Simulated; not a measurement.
B2O3:
```xyz
15
Lattice="4.3427 0.0000 0.0000 -2.1713 3.7609 0.0000 0.0000 0.0000 8.3889" Properties=species:S:1:pos:R:3 pbc="T T T"
B      2.0369     2.2665     6.5041
B      1.3614     0.6308     0.9115
B      3.1157     0.8637     3.7078
B      0.9444     2.8972     1.8848
B     -0.1345     1.4944     7.4775
B     -0.8099     3.1301     4.6812
O     -0.5610     2.0524     3.8757
O      0.6744     2.2489     6.6721
O     -0.1134     3.2205     1.0794
O      2.0580     0.5404     4.5132
O      1.6104     1.7084     1.7169
O      2.8457     1.5120     7.3095
O     -1.8243     3.1597     5.5926
O      0.3471     0.6012     0.0000
O      3.6485     0.0000     2.7963
```

This is the r²SCAN-relaxed structure. Cartesian axes are those of the cell as given.

All from plane-wave PAW r²SCAN, unless another level is named. Give the smallest direct gap on the standard path.

7.59 eV.

And the hole effective mass?

2.1, 3.4, 29 mₑ (principal values).

Predict the formation energy from the elements (no fitted shifts).

-2.52 eV/atom.

Give the valence-band maximum.

off the standard path, at k = (-0.115, 0.448, 0.427).

Predict the weight of the valence-edge state by species (Voronoi cells).

O 93 %, B 7 %.

Space group P3_121. The workflow started from a Materials Project entry (that database holds measured and hypothetical structures alike); the Crystallography Open Database files this formula in space group No. 152, but the cells were not matched. Its standing as an ambient phase is unchecked. Symmetry was held in the r²SCAN relaxation; phonons on a q-mesh show no instability. The references are the lowest solids computed at this level, not always the standard phases (solids in place of the gases).

Potentials: the earlier of the program's two PAW sets.
